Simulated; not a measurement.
Values for one crystal, relaxed and computed with PBEsol (plane waves, PAW); other levels are named.

```yaml
volume_per_atom: 13.15 Å³
electronic_character: metallic (no gap)
Elastic constants (relaxed ions, GPa): C11 = 438, C12 = 182, C44 = 124
Young's modulus: 326 GPa
zone_centre_stability: no imaginary mode at Γ
Gap with spin–orbit coupling: none (metallic)
debye_temperature_from_the_elastic_constants: 478 K
```

Question: Pick the material that matches.
A) InSb, P3_221 (In on 3a, Sb on 3b)
B) MoN2, R3m (Mo on 3a, N on 3a, N on 3a)
C) InRu3N, anti-perovskite
D) InSb, P3_121 (In on 3a, Sb on 3b)

Answer: C, InRu3N, anti-perovskite

Space group Pm-3m (anti-perovskite). The start of the workflow was typed in or built on a structure type; neither database checked (COD, Materials Project) lists it. Its standing as an ambient phase is unchecked. The PBEsol relaxation kept the symmetry of its start. The workflow began spin-polarised and lost its moments. As this level gives no gap, shear constants depend on the k-mesh and smearing (Fermi–Dirac, 0.1 eV here). Spin–orbit coupling is left out wherever it is not named.

Potentials: the earlier of the program's two PAW sets. The files were generated under PBE; for other functionals the program regenerates the frozen cores, and for LDA and PBEsol the local potential too.
